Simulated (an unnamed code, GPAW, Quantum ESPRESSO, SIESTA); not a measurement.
ZrB: 4 runs at one level of theory

```
CELL_PARAMETERS angstrom
0.00000 2.32500 2.32500
2.32500 0.00000 2.32500
2.32500 2.32500 0.00000
ATOMIC_POSITIONS crystal
Zr 0.00000 0.00000 0.00000
B 0.50000 0.50000 0.50000
```

Alike in all runs: task band structure; functional LDA; k mesh 10 × 10 × 10; occupations fermi-dirac, width 0.05 eV; no spin polarisation; no spin-orbit coupling. LDA stands for any of its common fits. Pressure is positive in compression and, in plane waves, holds the error of the finite cutoff, which the unnamed code's Pulay term estimates and takes out.

```
                                                                                   program and potentials  plane-wave cutoff (eV)                                                                                   notes  pressure (GPa)
                                                                                      unnamed, unnamed-code PAW                     420  potentials made for PBE, which the unnamed code adapts in part; Pulay term of +0.10 GPa included           25.08
                                                                           Quantum ESPRESSO, GBRV 1.5 LDA                     612                                                                                       -           25.24
SIESTA, files PseudoDojo sr-lda-0.4.1-standard, DZP (energy shift 0.003 Ry; two zetas on semicore shells)                       -                                                                            atomic basis           26.30
                               GPAW, the program's PAW data sets (release 1.2.1) made for this functional                     800                                                                                       -           24.10
```

The pressure spans 24.10 (GPAW, the program's PAW data sets (release 1.2.1) made for this functional) to 26.30 GPa (SIESTA, files PseudoDojo sr-lda-0.4.1-standard, DZP (energy shift 0.003 Ry; two zetas on semicore shells)). The cell lies far from this level's equilibrium. Rows in atomic bases carry the error of their basis and grid, which can be large.

The functional is the same throughout but for its coding, so the spread measures potentials, basis and numerics; runs on potential files found faulty are left out.

Wall times with 2 atoms in the input: LDA band structure in the unnamed code, 1.4 s on 2 threads. The hosts were shared, so the times are rough. The unnamed code was a development build. Quantum ESPRESSO was version 7.5.
